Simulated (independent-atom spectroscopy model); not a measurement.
X-ray fluorescence of Sr₂TaGaO₆

Material: Sr₂TaGaO₆, density 7.063 g/cm³ (from a cell in the Crystallography Open Database). Calculated with the Sherman equation for a thick sample under monochromatic light: primary fluorescence only, ideal detector. Only a fixed set of main lines is modelled (Kα, Kβ; from Sc Lℓ, Lη, Lα, Lβ1-4,6,15, Lγ1-3; from Gd Mα and Mβ, which are rough), and Siegbahn partners within 80 eV are merged at their weighted mean. Lines under 1 keV or 0.3 % are left out.

Conditions: 20.216 keV photons, incidence 60°, take-off 40° from the surface.

| energy (keV) | assignment | relative intensity | depth (μm) |
| --- | --- | --- | --- |
| 7.173 | Ta Lℓ | 0.49 | 5.2 |
| 8.140 | Ta Lα1,2 | 13.7 | 6.7 |
| 9.213 | Ta Lβ4 | 2.0 | 8.4 |
| 9.243 | Ga Kα1,2 | 19.7 | 8.4 |
| 9.343 | Ta Lβ1 | 11.2 | 8.6 |
| 9.488 | Ta Lβ3 | 2.6 | 8.8 |
| 9.651 | Ta Lβ2,15 | 3.3 | 9.1 |
| 10.263 | Ga Kβ1,3 | 2.2 | 6.6 |
| 10.895 | Ta Lγ1 | 1.5 | 6.3 |
| 11.251 | Ta Lγ2,3 | 0.77 | 5.8 |
| 14.142 | Sr Kα1,2 | 100.0 | 8.2 |
| 15.832 | Sr Kβ1,3 | 19.1 | 9.9 |
| 16.085 | Sr Kβ2 | 2.5 | 10 |

The depth is the 1/e sampling depth of each line in this geometry.

Q: How do the shares of the listed intensity compare with the atomic fractions?

A: Sr: 67.9 % of the intensity, 20.0 % of the atoms; Ta: 19.9 % of the intensity, 10.0 % of the atoms; Ga: 12.2 % of the intensity, 10.0 % of the atoms. Excitation, fluorescence yield and absorption in the matrix differ from line to line. No peak is listed for O (not excited, outside the range or under the cut).
